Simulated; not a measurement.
BeF$_{2}$ in space group P3_121 (No. 152; Be on 3a, F on 6c), the unnamed program at the PBEsol level (PAW). The conduction-band minimum lies at Γ, with 1 equivalent valley. Second derivatives d²E/dk² of the lowest band at one valley (eV·Å²), along Cartesian directions:

```
direction  d²E/dk²
---------  -------
[100]        11.55
[010]        11.55
[001]        11.77
[110]        11.55
[101]        11.66
[011]        11.66
```

Task: Find the principal effective masses, the density-of-states mass and the conductivity mass.

Result: Off-diagonal terms follow from H_xy = H[110] − (H_xx + H_yy)/2, and m*/mₑ = 7.620 eV·Å² over each eigenvalue: 0.65, 0.66, 0.66. One valley's DOS mass (m₁m₂m₃)^(1/3) = 0.66, conductivity mass 3/(Σ 1/mᵢ) = 0.66 mₑ.

Task: What effective density of states Nc follows at 300 K for parabolic valleys?

Result: Nc = 2.509e19 × 1 × (0.66)^(3/2) ≈ 1.3e19 cm⁻³.

The workflow started from a Materials Project entry (that database holds measured and hypothetical structures alike); the Crystallography Open Database files this formula in space group No. 152, but the cells were not matched. Its standing as an ambient phase is unchecked. Symmetry was held in the PBEsol relaxation; its stability against distortions is not shown here.

Potentials: the earlier of the program's two PAW sets. The files were generated under PBE; for other functionals the program regenerates the frozen cores, and for LDA and PBEsol the local potential too.

Edges and masses are those of Kohn–Sham bands, whose gap is no quasiparticle gap.
